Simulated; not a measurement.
YN:
```cif
data_N2Y2
_chemical_formula_sum 'Y2 N2'
_space_group_name_H-M_alt 'P63/mmc'
_space_group_IT_number 194
_space_group_name_Hall '-P 6c 2c'
_cell_length_a 4.00911
_cell_length_b 4.00911
_cell_length_c 4.88678
_cell_angle_alpha 90.000
_cell_angle_beta 90.000
_cell_angle_gamma 120.000
loop_
_atom_site_label
_atom_site_type_symbol
_atom_site_symmetry_multiplicity
_atom_site_Wyckoff_symbol
_atom_site_fract_x
_atom_site_fract_y
_atom_site_fract_z
_atom_site_occupancy
Y1 Y 2 c 0.33333 0.66667 0.25000 1
N1 N 2 d 0.66667 0.33333 0.25000 1
```

Relaxed at zero pressure with DFT-HSE06 with PAW potentials.

**Question.** The volume is raised by 9 % and shape and atoms relax at that volume. What pressure results, and how do the axes share the change?

**Answer.** -10.0 GPa; a 3.2 %, b 3.2 %, c 2.4 %; the energy rises by 52 meV/atom.

**Question.** The gap sampled on the k-mesh is 1.68 eV before. And after?

**Answer.** 1.75 eV.

**Question.** Give the new structure.

**Answer.** 
Space group P6₃/mmc (No. 194); a = b = 4.136 Å, c = 5.004 Å, α = β = 90.00°, γ = 120.00°

| atom | site | symmetry | x | y | z |
|---|---|---|---|---|---|
| Y | 2c | -6m2 | 0.3333 | 0.6667 | 0.2500 |
| N | 2d | -6m2 | 0.6667 | 0.3333 | 0.2500 |

The phase is kept; no other phase was compared at this pressure.

Space group P6_3/mmc. The cell is a constructed one: a structure type filled with these elements; the Crystallography Open Database copy checked does not list it. COD files the formula under space group No. 225, so this cell is another polymorph or a model. Its standing as an ambient phase is unchecked. The HSE06 relaxation kept the symmetry of its start; whether a distortion lowers the energy is not shown. No spin polarisation was allowed. Spin–orbit coupling is left out wherever it is not named.

Potentials: the later of the program's two PAW sets.
